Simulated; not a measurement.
A starting guess for W:

```yaml
crystal:
  lattice:
    - [9.78551, 0.00000, 0.00000]
    - [0.00000, 9.78551, 0.00000]
    - [0.00000, 0.00000, 5.07539]
  atoms:
    - { symbol: W, position: [0.46547, 0.87179, 0.00000] }
    - { symbol: W, position: [0.53453, 0.12821, 0.00000] }
    - { symbol: W, position: [0.62821, 0.96547, 0.50000] }
    - { symbol: W, position: [0.37179, 0.03453, 0.50000] }
    - { symbol: W, position: [0.96547, 0.62821, 0.50000] }
    - { symbol: W, position: [0.03453, 0.37179, 0.50000] }
    - { symbol: W, position: [0.12821, 0.53453, 0.00000] }
    - { symbol: W, position: [0.87179, 0.46547, 0.00000] }
    - { symbol: W, position: [0.76068, 0.43244, 0.50000] }
    - { symbol: W, position: [0.23932, 0.56756, 0.50000] }
    - { symbol: W, position: [0.06756, 0.26068, 0.00000] }
    - { symbol: W, position: [0.93244, 0.73932, 0.00000] }
    - { symbol: W, position: [0.26068, 0.06756, 0.00000] }
    - { symbol: W, position: [0.73932, 0.93244, 0.00000] }
    - { symbol: W, position: [0.56756, 0.23932, 0.50000] }
    - { symbol: W, position: [0.43244, 0.76068, 0.50000] }
    - { symbol: W, position: [0.81879, 0.18121, 0.74933] }
    - { symbol: W, position: [0.18121, 0.81879, 0.25067] }
    - { symbol: W, position: [0.31879, 0.31879, 0.24933] }
    - { symbol: W, position: [0.68121, 0.68121, 0.75067] }
    - { symbol: W, position: [0.18121, 0.81879, 0.74933] }
    - { symbol: W, position: [0.81879, 0.18121, 0.25067] }
    - { symbol: W, position: [0.68121, 0.68121, 0.24933] }
    - { symbol: W, position: [0.31879, 0.31879, 0.75067] }
    - { symbol: W, position: [0.39497, 0.60503, 0.00000] }
    - { symbol: W, position: [0.60503, 0.39497, 0.00000] }
    - { symbol: W, position: [0.89497, 0.89497, 0.50000] }
    - { symbol: W, position: [0.10503, 0.10503, 0.50000] }
    - { symbol: W, position: [0.00000, 0.00000, 0.00000] }
    - { symbol: W, position: [0.50000, 0.50000, 0.50000] }
```

Task: What pressure and largest force component does DFT-PBE with PAW potentials find here?

Result: 4.2 GPa and 0.33 eV/Å.

Task: Cell and atoms are relaxed under the start's symmetry. What changes?

Result: The volume grows by 1.4 % and the energy changes by -12 meV/atom; space group P4_2/mnm. Structure at the end of this first relaxation, on a coarse k-mesh:
```yaml
crystal:
  lattice:
    - [9.79307, 0.00000, 0.00000]
    - [0.00000, 9.79307, 0.00000]
    - [0.00000, 0.00000, 5.13851]
  atoms:
    - { symbol: W, position: [0.46610, 0.86942, 0.00000] }
    - { symbol: W, position: [0.53390, 0.13058, 0.00000] }
    - { symbol: W, position: [0.63058, 0.96610, 0.50000] }
    - { symbol: W, position: [0.36942, 0.03390, 0.50000] }
    - { symbol: W, position: [0.96610, 0.63058, 0.50000] }
    - { symbol: W, position: [0.03390, 0.36942, 0.50000] }
    - { symbol: W, position: [0.13058, 0.53390, 0.00000] }
    - { symbol: W, position: [0.86942, 0.46610, 0.00000] }
    - { symbol: W, position: [0.75863, 0.43762, 0.50000] }
    - { symbol: W, position: [0.24137, 0.56238, 0.50000] }
    - { symbol: W, position: [0.06238, 0.25863, 0.00000] }
    - { symbol: W, position: [0.93762, 0.74137, 0.00000] }
    - { symbol: W, position: [0.25863, 0.06238, 0.00000] }
    - { symbol: W, position: [0.74137, 0.93762, 0.00000] }
    - { symbol: W, position: [0.56238, 0.24137, 0.50000] }
    - { symbol: W, position: [0.43762, 0.75863, 0.50000] }
    - { symbol: W, position: [0.81357, 0.18643, 0.74865] }
    - { symbol: W, position: [0.18643, 0.81357, 0.25135] }
    - { symbol: W, position: [0.31357, 0.31357, 0.24865] }
    - { symbol: W, position: [0.68643, 0.68643, 0.75135] }
    - { symbol: W, position: [0.18643, 0.81357, 0.74865] }
    - { symbol: W, position: [0.81357, 0.18643, 0.25135] }
    - { symbol: W, position: [0.68643, 0.68643, 0.24865] }
    - { symbol: W, position: [0.31357, 0.31357, 0.75135] }
    - { symbol: W, position: [0.39959, 0.60041, 0.00000] }
    - { symbol: W, position: [0.60041, 0.39959, 0.00000] }
    - { symbol: W, position: [0.89959, 0.89959, 0.50000] }
    - { symbol: W, position: [0.10041, 0.10041, 0.50000] }
    - { symbol: W, position: [0.00000, 0.00000, 0.00000] }
    - { symbol: W, position: [0.50000, 0.50000, 0.50000] }
```

The start of the workflow was typed in or built on a structure type; neither database checked (COD, Materials Project) lists it. It is not the phase usual at ambient conditions (space group No. 229). The PBE relaxation kept the symmetry of its start; whether a distortion lowers the energy is not shown. The run is not spin-polarised. Scalar-relativistic: spin–orbit coupling is off unless named, which matters more the heavier the elements.

Potentials: the later of the program's two PAW sets.
